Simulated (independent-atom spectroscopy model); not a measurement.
# X-ray fluorescence of Ca₃Ti₂O₇

Material: Ca₃Ti₂O₇, density 3.792 g/cm³ (from a DFT-relaxed cell). Calculated with the Sherman equation for a thick sample under monochromatic light: primary fluorescence only, ideal detector. Only a fixed set of main lines is modelled (Kα, Kβ; from Sc Lℓ, Lη, Lα, Lβ1-4,6,15, Lγ1-3; from Gd Mα and Mβ, which are rough), and Siegbahn partners within 80 eV are merged at their weighted mean. Lines under 1 keV or 0.3 % are left out.

Conditions: 22.163 keV photons, incidence 90°, take-off 30° from the surface.

```
energy (keV)  assignment  relative intensity  depth (μm)
       3.690    Ca Kα1,2               100.0         8.5
       4.013    Ca Kβ1,3                15.8          11
       4.509    Ti Kα1,2                58.2         3.8
       4.932    Ti Kβ1,3                 9.5         4.8
```

The depth is the 1/e sampling depth of each line in this geometry.

No peak is listed for O: its lines are not excited, lie outside the range or fall under the cut.
